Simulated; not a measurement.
Sb2Os in space group Pnnm (No. 58; Sb on 4g, Os on 2a), plane-wave PAW PBE, all energies at zero smearing, with the estimated change up to a 700 eV cutoff added, with one set of potentials and settings (totals compare only within such a set). Cell of 6 atoms (4 Sb, 2 Os): -48707.004 eV.

```json
[
 {"element": "Sb", "reference phase": "R-3m, 2 atoms in the cell", "E (eV/atom)": "-6484.4916"},
 {"element": "Os", "reference phase": "P6_3/mmc, 2 atoms in the cell", "E (eV/atom)": "-11384.5491"}
]
```

Formation energy per atom, worked out: (-48707.004 − 4×(-6484.4916) − 2×(-11384.5491))/6 = 0.010 eV/atom (1 kJ per mol of atoms), at 0 K, without zero-point energy or fitted corrections.

The workflow started from a Materials Project entry (that database holds measured and hypothetical structures alike); the Crystallography Open Database files this formula in space group No. 58, but the cells were not matched. Its standing as an ambient phase is unchecked. The cell was relaxed with PBE under the symmetry of its start; its stability against distortions is not shown here. No spin polarisation was allowed. The references are the lowest solids computed at this level, not always the standard phases. Spin–orbit coupling is left out wherever it is not named.

Potentials: the later of the program's two PAW sets.
